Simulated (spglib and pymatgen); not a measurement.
Film: ZnSnO3, R3c, hexagonal axes (No. 161), a = b = 5.3509 Å, c = 14.2244 Å, α = β = 90.00°, γ = 120.00°.

Substrate: Pt, Fm-3m (No. 225), a = b = c = 3.9432 Å, α = β = γ = 90.00°; face (001).

Question: Find a small coincidence cell for low-index faces of ZnSnO3 on Pt (001), and its misfit.

Answer: One answer among several that fit: lattice matching after Zur and McGill, cells up to 250 Å², about 3 % in length and 1 % in angle, strain as put on the film; geometry alone, chemistry at the interface ignored.

| film face | film meshes | substrate meshes | area (Å²) | side 1 (Å) | side 2 (Å) | angle (°) | strain 1 (%) | strain 2 (%) |
|---|---|---|---|---|---|---|---|---|
| (001) | none | – | – | – | – | – | – | – |
| (100) | none | – | – | – | – | – | – | – |
| (110) | 4 | 22 | 171.0 | 5.58 | 30.80 | 84.8 | -1.5 | -1.1 |
| (012) | 8 | 30 | 233.2 | 5.58 | 41.82 | 90.0 | -1.5 | -2.3 |

Pt: Coordinates from mp-126 of the Materials Project (computed, not measured).

Structure: Materials Project mp-13334, relaxed with DFT. (spglib and pymatgen; tolerance 0.01 Å.)
